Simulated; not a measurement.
## SiMo$_{3}$: computed property card

SiMo3:
```cif
data_Mo3Si
_chemical_formula_sum 'Si1 Mo3'
_space_group_name_H-M_alt 'P 1'
_space_group_IT_number 1
_cell_length_a 4.34147
_cell_length_b 4.34147
_cell_length_c 4.34147
_cell_angle_alpha 60.000
_cell_angle_beta 60.000
_cell_angle_gamma 60.000
loop_
_space_group_symop_operation_xyz
  'x, y, z'
loop_
_atom_site_label
_atom_site_type_symbol
_atom_site_fract_x
_atom_site_fract_y
_atom_site_fract_z
_atom_site_occupancy
Si1 Si 0.00000 0.00000 0.00000 1
Mo1 Mo 0.50000 0.50000 0.50000 1
Mo2 Mo 0.25000 0.25000 0.25000 1
Mo3 Mo 0.75000 0.75000 0.75000 1
```

Space group Fm-3m (No. 225); conventional cell a = b = c = 6.140 Å, α = β = γ = 90.00°.

Method: the unnamed program at the PBEsol level (PAW). Geometry: relaxed at this level of theory. Other levels are named where they apply.

**Cell and energy**

```
Item                                                           Result
-----------------------------------------------------  --------------
Volume per atom                                              14.47 Å³
Density                                                    9.07 g/cm³
Formation energy from the elements (no fitted shifts)  -0.099 eV/atom
```

**Electronic structure**

```
Item                                                                         Value
------------------------------------  --------------------------------------------
Electronic character                                             metallic (no gap)
Density of states at the Fermi level  0.70 states/eV per atom (mean over ±0.08 eV)
Gap with spin–orbit coupling                                       none (metallic)
```

**Mechanics**

```
Item                                                                           Value
--------------------------------------------  --------------------------------------
Bulk modulus (Birch–Murnaghan fit)                                           258 GPa
Pressure derivative B′                                                           4.2
Elastic constants (relaxed ions, GPa)                C11 = 307, C12 = 234, C44 = 106
Mechanical stability                          stable (all eigenvalues of C positive)
Hill bulk and shear moduli                                          258 and 69.0 GPa
Young's modulus                                                              190 GPa
Poisson's ratio                                                                 0.38
Debye temperature from the elastic constants                                   380 K
```

**Phonons**

```
Quantity                                        Value
-----------------------------  ----------------------
Highest zone-centre frequency                302 cm⁻¹
Zone-centre stability          no imaginary mode at Γ
```

A made-up cell: these elements were put on the sites of a structure type; neither database checked (COD, Materials Project) lists it. COD files the formula under space group No. 223. Its standing as an ambient phase is unchecked. The PBEsol relaxation kept the symmetry of its start. No spin polarisation was allowed. As this level gives no gap, shear constants depend on the k-mesh and smearing (Fermi–Dirac, 0.1 eV here). As this level gives no gap, phonon frequencies hold no LO–TO term and depend on the k-mesh and smearing (Fermi–Dirac, 0.1 eV here). The references are the lowest solids computed at this level, not always the standard phases. Spin–orbit coupling is left out wherever it is not named.

Potentials: the earlier of the program's two PAW sets. The files were generated under PBE; for other functionals the program regenerates the frozen cores, and for LDA and PBEsol the local potential too.
